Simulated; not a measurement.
ScPd$_{3}$C (anti-perovskite, Pm-3m) at seven volumes, PBEsol in a plane-wave PAW code, scaled uniformly. One row is withheld.

| V (Å³/atom) | P (GPa) |
|---|---|
| 12.986 | 22.14 |
| 13.414 | 13.45 |
| 13.842 | 6.14 |
| 14.270 | -0.01 |
| 14.698 | -5.19 |
| 15.126 | ? |
| 15.554 | -13.18 |

**Question.** Fit the shown pressures and predict the withheld one.

**Answer.** Third-order Birch–Murnaghan: P = (3/2)B₀(x^(7/2) − x^(5/2))[1 + (3/4)(B′ − 4)(x − 1)] with x = (V₀/V)^(2/3). Least squares on the six rows gives V₀ = 14.269 Å³/atom, B₀ = 187.7 GPa, B′ = 4.76. At V = 15.126, x = 0.9619 and P = -9.53 GPa. The run itself gave -9.53 GPa.

The start of the workflow was typed in or built on a structure type; neither database checked (COD, Materials Project) lists it. Its standing as an ambient phase is unchecked. The cell was relaxed with PBEsol under the symmetry of its start; phonons show weakly imaginary modes. No spin polarisation was allowed.

Potentials: the earlier of the program's two PAW sets. The files were generated under PBE; for other functionals the program regenerates the frozen cores, and for LDA and PBEsol the local potential too.
